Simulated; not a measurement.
Input:

Input:
```yaml
crystal:
  lattice:
    - [0.0, 3.3375985238, 3.3375985238]
    - [3.3375985238, 0.0, 3.3375985238]
    - [3.3375985238, 3.3375985238, 0.0]
  atoms:
    - { symbol: Li, position: [0.75, 0.75, 0.75] }
    - { symbol: Li, position: [0.25, 0.25, 0.25] }
    - { symbol: H, position: [0.755905969, 0.755905969, 0.244094031] }
    - { symbol: H, position: [0.244094031, 0.244094031, 0.755905969] }
    - { symbol: H, position: [0.244094031, 0.755905969, 0.755905969] }
    - { symbol: H, position: [0.755905969, 0.244094031, 0.244094031] }
    - { symbol: H, position: [0.755905969, 0.244094031, 0.755905969] }
    - { symbol: H, position: [0.244094031, 0.755905969, 0.244094031] }
    - { symbol: Pt, position: [0.0, 0.0, 0.0] }
kpoints:
  mp_grid: { grid: [4, 4, 4] }
hamiltonian:
  xc: hse06
  pseudopotentials: { kind: paw }
magnetization: { noncollinear: true, spin_orbit: true }
scf:
  n_extra_bands: 18
  occupations: { method: gaussian, width: 0.02 }
output:
  eigenvalues: true
  eigenstates:
    e_range: [-9.0, 13.8]
    kpoints:
      - [0.0, 0.1875, -0.192708]  # VBM
      - [0.5, 0.0, 0.5]  # CBM
      - [0.0, 0.0, 0.0]  # GAMMA
      - [0.5, 0.0, 0.5]  # X
      - [0.5, 0.5, 0.5]  # L
      - [0.5, 0.25, 0.75]  # W
      - [0.375, 0.375, 0.75]  # K
      - [0.625, 0.25, 0.625]  # U
```

Output (shortened):

```
Pseudopotential: Li, paw_fr, valence charge 3
Pseudopotential: H, paw_fr, valence charge 1
Pseudopotential: Pt, paw_fr, valence charge 18
Functional definition: HSE06
non-collinear run that drives no moment, with spin-orbit …
Crystal: 9 atoms, lattice volume = 74.359 Å³
Basis set: ecut = 420 eV, 1459 PW (Γ)
Bands: 48, of which v1, the nominal top of the filled ones, is band 30 counted from 1 (29 counted from 0)
Symmetry: 48 space group operations + 48 with time reversal
k-points: 8 of 64
Projection manifold: j_resolved (fully-relativistic pseudo-atomic orbitals)
SCF iter   1: F=—  HF=-13069.460758 eV  |F-HF|=—  |Δ(HF+E_count)|=         —  Δρ=1.42e-1  dr2=1.73e1  dr2_m=0.00e0 (ungated)  ethr=1.00e-1  |M|=0.00e0 ∫|m|=0.00e0 μB  |m|>n=0.0e0 m-floor=0.0e0 τ_xc=0.0e0  β_m=0.30  ⟨swp⟩=6.4  Hψ=1348  notcnv=0
preconditioner: auto → none
iter 2 solved again at ethr=5.26e-3 eV; its pass at ethr=5.76e-2 eV (dr2=1.58e0 eV) is discarded
SCF iter   2: F=—  HF=-13065.963534 eV  |F-HF|=—  |Δ(HF+E_count)|=    3.50e0  Δρ=4.66e-2  dr2=1.57e0  dr2_m=0.00e0 (ungated)  ethr=5.26e-3  |M|=0.00e0 ∫|m|=0.00e0 μB  |m|>n=0.0e0 m-floor=0.0e0 τ_xc=0.0e0  β_m=0.29  ⟨swp⟩=2.6  Hψ=1673  notcnv=0  defer=4
SCF iter   3: F=—  HF=-13065.677906 eV  |F-HF|=—  |Δ(HF+E_count)|=   2.86e-1  Δρ=3.33e-2  dr2=4.57e-1  dr2_m=0.00e0 (ungated)  ethr=5.22e-3  |M|=0.00e0 ∫|m|=0.00e0 μB  |m|>n=0.0e0 m-floor=0.0e0 τ_xc=0.0e0  β_m=0.54  ⟨swp⟩=2.6  Hψ=782  notcnv=0
SCF iter   4: F=—  HF=-13065.572880 eV  |F-HF|=—  |Δ(HF+E_count)|=   1.05e-1  Δρ=3.41e-3  dr2=1.11e-2  dr2_m=0.00e0 (ungated)  ethr=1.52e-3  |M|=0.00e0 ∫|m|=0.00e0 μB  |m|>n=0.0e0 m-floor=0.0e0 τ_xc=0.0e0  β_m=0.77  ⟨swp⟩=3.1  Hψ=878  notcnv=0
SCF iter   5: F=-13065.570368 eV  HF=-13065.570364 eV  |F-HF|=4.12e-6  |Δ(HF+E_count)|=   2.52e-3  Δρ=3.22e-4  dr2=8.85e-5  dr2_m=0.00e0 (ungated)  ethr=3.70e-5  |M|=0.00e0 ∫|m|=0.00e0 μB  |m|>n=0.0e0 m-floor=0.0e0 τ_xc=0.0e0  ⟨swp⟩=4.0  Hψ=944  notcnv=0  defer=7
SCF 1 stopped early in 5 iterations: F = -13065.570368 eV  dr2 = 8.85e-5
Crystal: 9 atoms, lattice volume = 74.359 Å³
Projection manifold: j_resolved (fully-relativistic pseudo-atomic orbitals)
Exchange kernel: α = 0.2500, screened, ω = 0.2079 Å⁻¹, Wigner–Seitz truncation, v(0) = 1041.7852 eV·Å³, q-mesh 4×4×4, nearest image of the exchange supercell L …
Frozen-core exchange: fock
SCF iter   1: F=—  HF=-13045.652697 eV  |F-HF|=—  |Δ(HF+E_count)|=         —  Δρ=5.17e-3  dr2=2.17e-2  dr2_m=0.00e0 (ungated)  ethr=2.95e-6  |M|=0.00e0 ∫|m|=0.00e0 μB  |m|>n=0.0e0 m-floor=0.0e0 τ_xc=0.0e0  β_m=0.30  ⟨swp⟩=6.0  Hψ=1644  notcnv=0
preconditioner: auto → none
SCF iter   2: F=—  HF=-13045.647763 eV  |F-HF|=—  |Δ(HF+E_count)|=   4.93e-3  Δρ=2.92e-3  dr2=3.33e-3  dr2_m=0.00e0 (ungated)  ethr=2.95e-6  |M|=0.00e0 ∫|m|=0.00e0 μB  |m|>n=0.0e0 m-floor=0.0e0 τ_xc=0.0e0  β_m=0.65  ⟨swp⟩=3.0  Hψ=994  notcnv=0
SCF iter   3: F=—  HF=-13045.652010 eV  |F-HF|=—  |Δ(HF+E_count)|=   4.25e-3  Δρ=5.30e-4  dr2=2.56e-4  dr2_m=0.00e0 (ungated)  ethr=2.95e-6  |M|=0.00e0 ∫|m|=0.00e0 μB  |m|>n=0.0e0 m-floor=0.0e0 τ_xc=0.0e0  β_m=0.65  ⟨swp⟩=3.4  Hψ=1018  notcnv=0
SCF iter   4: F=—  HF=-13045.651964 eV  |F-HF|=—  |Δ(HF+E_count)|=   4.63e-5  Δρ=1.29e-4  dr2=5.62e-5  dr2_m=0.00e0 (ungated)  ethr=7.29e-7  |M|=0.00e0 ∫|m|=0.00e0 μB  |m|>n=0.0e0 m-floor=0.0e0 τ_xc=0.0e0  β_m=0.74  ⟨swp⟩=2.0  Hψ=624  notcnv=0
SCF iter   5: F=—  HF=-13045.652123 eV  |F-HF|=—  |Δ(HF+E_count)|=   1.59e-4  Δρ=2.09e-4  dr2=4.26e-5  dr2_m=0.00e0 (ungated)  ethr=7.33e-8  |M|=0.00e0 ∫|m|=0.00e0 μB  |m|>n=0.0e0 m-floor=0.0e0 τ_xc=0.0e0  β_m=0.74  ⟨swp⟩=3.1  Hψ=811  notcnv=0
SCF iter   6: F=-13045.652111 eV  HF=-13045.652112 eV  |F-HF|=6.35e-7  |Δ(HF+E_count)|=   1.09e-5  Δρ=3.10e-5  dr2=1.25e-6  dr2_m=0.00e0 (ungated)  ethr=7.33e-8  |M|=0.00e0 ∫|m|=0.00e0 μB  |m|>n=0.0e0 m-floor=0.0e0 τ_xc=0.0e0  ⟨swp⟩=3.0  Hψ=736  notcnv=0
SCF 2 stopped early in 6 iterations: F = -13045.652111 eV  dr2 = 1.25e-6
hybrid outer 1: dexx = +5.869e-3 eV, tail = 2.17e-5 eV
Crystal: 9 atoms, lattice volume = 74.359 Å³
Projection manifold: j_resolved (fully-relativistic pseudo-atomic orbitals)
Exchange kernel: α = 0.2500, screened, ω = 0.2079 Å⁻¹, Wigner–Seitz truncation, v(0) = 1041.7852 eV·Å³, q-mesh 4×4×4, nearest image of the exchange supercell L …
Frozen-core exchange: fock
SCF iter   1: F=—  HF=-13045.652101 eV  |F-HF|=—  |Δ(HF+E_count)|=         —  Δρ=6.01e-5  dr2=1.04e-6  dr2_m=0.00e0 (ungated)  ethr=3.61e-7  |M|=0.00e0 ∫|m|=0.00e0 μB  |m|>n=0.0e0 m-floor=0.0e0 τ_xc=0.0e0  β_m=0.30  ⟨swp⟩=4.6  Hψ=1035  notcnv=0
preconditioner: auto → none
SCF iter   2: F=—  HF=-13045.652101 eV  |F-HF|=—  |Δ(HF+E_count)|=   2.50e-7  Δρ=2.35e-5  dr2=1.83e-7  dr2_m=0.00e0 (ungated)  ethr=2.61e-9  |M|=0.00e0 ∫|m|=0.00e0 μB  |m|>n=0.0e0 m-floor=0.0e0 τ_xc=0.0e0  β_m=0.65  ⟨swp⟩=3.1  Hψ=723  notcnv=0
SCF iter   3: F=—  HF=-13045.652101 eV  |F-HF|=—  |Δ(HF+E_count)|=   1.20e-8  Δρ=1.03e-5  dr2=1.74e-7  dr2_m=0.00e0 (ungated)  ethr=4.67e-10  |M|=0.00e0 ∫|m|=0.00e0 μB  |m|>n=0.0e0 m-floor=0.0e0 τ_xc=0.0e0  β_m=0.54  ⟨swp⟩=3.1  Hψ=774  notcnv=0
SCF iter   4: F=-13045.652101 eV  HF=-13045.652101 eV  |F-HF|=1.23e-8  |Δ(HF+E_count)|=   3.45e-8  Δρ=3.31e-6  dr2=6.32e-8  dr2_m=0.00e0 (ungated)  ethr=4.38e-10  |M|=0.00e0 ∫|m|=0.00e0 μB  |m|>n=0.0e0 m-floor=0.0e0 τ_xc=0.0e0  ⟨swp⟩=2.0  Hψ=624  notcnv=0
SCF 3 converged in 4 iterations: F = -13045.652101 eV  dr2 = 6.32e-8
hybrid outer 2: dexx = +4.185e-7 eV, tail = 1.40e-7 eV, Δε = 1.37e-3 eV (about 1.09e-4 eV left of the loop's levels)
NSCF: frozen V_eff on 8 k-points
hybrid SCF converged: 2 outer / 10 inner (+5 warm-up), last move |dexx| = 4.18e-7 eV, tail = 1.40e-7 eV
Stability not checked (fock_operator)
Magnetization: |M| = 0.0000 μB,  M = (+0.0000, +0.0000, +0.0000) μB
Absolute magnetization: 0.0000 μB (∫|m|)
  site 0: m = (+0.0000, +0.0000, +0.0000) μB, |m| = 0.0000 μB  (R = 0.97 Å)
  site 1: m = (+0.0000, +0.0000, +0.0000) μB, |m| = 0.0000 μB  (R = 0.97 Å)
  site 2: m = (+0.0000, +0.0000, +0.0000) μB, |m| = 0.0000 μB  (R = 0.67 Å)
  site 3: m = (+0.0000, +0.0000, +0.0000) μB, |m| = 0.0000 μB  (R = 0.67 Å)
  site 4: m = (+0.0000, +0.0000, +0.0000) μB, |m| = 0.0000 μB  (R = 0.67 Å)
  site 5: m = (+0.0000, +0.0000, +0.0000) μB, |m| = 0.0000 μB  (R = 0.67 Å)
  site 6: m = (+0.0000, +0.0000, +0.0000) μB, |m| = 0.0000 μB  (R = 0.67 Å)
  site 7: m = (+0.0000, +0.0000, +0.0000) μB, |m| = 0.0000 μB  (R = 0.67 Å)
  site 8: m = (+0.0000, +0.0000, +0.0000) μB, |m| = 0.0000 μB  (R = 0.67 Å)
Free energy (F): -13045.652101 eV
Frozen-core exchange: fock
Harris-Foulkes:  -13045.652101 eV  (|F-HF|=1.23e-8)
Internal energy: -13045.652101 eV  (E = F + TS)
E sigma→0 (E₀):  -13045.652101 eV
Fermi energy:    4.721347 eV
--- Per-component energies (eV) ---
  E_band       = -705.260888
  E_kinetic    = 761.992201
  E_local      = -3362.160967  (includes V_loc(G=0)·N_el)
  E_nonlocal   = 124.137276
  E_hartree    = 1276.196299
  E_xc         = -272.381797
  E_vxc        = -321.262668  (∫ρ·V_xc dr)
  E_exx        = -97.332871  (= α·E_x^exact, valence–valence)
  E_paw        = -9473.151478  (= ΣΔE_a)
  E_vpaw       = -265.694556  (= ΣTr[D̂ρ^β])
  E_aug_tail   = -0.006780  (compensation charges beyond the density's cutoff)
  E_ewald      = -2000.942226
  E_core_change = -2.001758  (= ΣΔE_core)
  E_smearing   =  0.000000  (= −TS)
  E_closure    = 0.000000  (closes the sum)
  Σ components = -13045.652101   (vs F -13045.652101, Δ=1.82e-12)
  [band-id]    e_kinetic+e_local+e_nonlocal+2·e_hartree+e_vxc+2·e_exx+e_vpaw+e_augmentation_tail = -705.268639   (vs E_band -705.260888, Δ=-7.75e-3)
--- Band table (eV; the first three rows and the last of 8) ---
  k-point 0: bands = ["-98.8920", "-98.8920", "-63.0315", "-63.0315", "-47.8101", "-47.8101", "-47.8101", "-47.8101", "-44.5109", "-44.5109", "-44.5029", "-44.5029", "-5.2940", "-5.2940", "-2.7819", "-2.7819", "-2.7819", "-2.7819", "-0.2070", "-0.2070", …
  k-point 1: bands = ["-98.8920", "-98.8920", "-63.0313", "-63.0313", "-47.8101", "-47.8101", "-47.8098", "-47.8098", "-44.5095", "-44.5095", "-44.5040", "-44.5040", "-4.7691", "-4.7691", "-2.8999", "-2.8999", "-2.8656", "-2.8656", "-0.3602", "-0.3602", …
  k-point 2: bands = ["-98.8921", "-98.8921", "-63.0312", "-63.0312", "-47.8101", "-47.8101", "-47.8096", "-47.8096", "-44.5067", "-44.5067", "-44.5063", "-44.5063", "-3.8797", "-3.8797", "-3.0135", "-3.0135", "-2.9486", "-2.9486", "-1.4696", "-1.4696", …
  k-point 7: bands = ["-98.8921", "-98.8921", "-63.0310", "-63.0310", "-47.8098", "-47.8098", "-47.8097", "-47.8097", "-44.5065", "-44.5065", "-44.5063", "-44.5063", "-3.5125", "-3.5125", "-3.4563", "-3.4563", "-2.6830", "-2.6830", "-0.2863", "-0.2863", …
```

The points marked VBM and CBM come from a semilocal run.

Space group Fm-3m. The workflow started from a Materials Project entry (that database holds measured and hypothetical structures alike); the Crystallography Open Database copy checked does not list it. Whether it is the stable phase at ambient conditions was not checked. Symmetry was held in the HSE06 relaxation; its stability against distortions is not shown here. No spin polarisation was allowed.

Potentials: the later of the program's two PAW sets.

The program is a plane-wave DFT code.
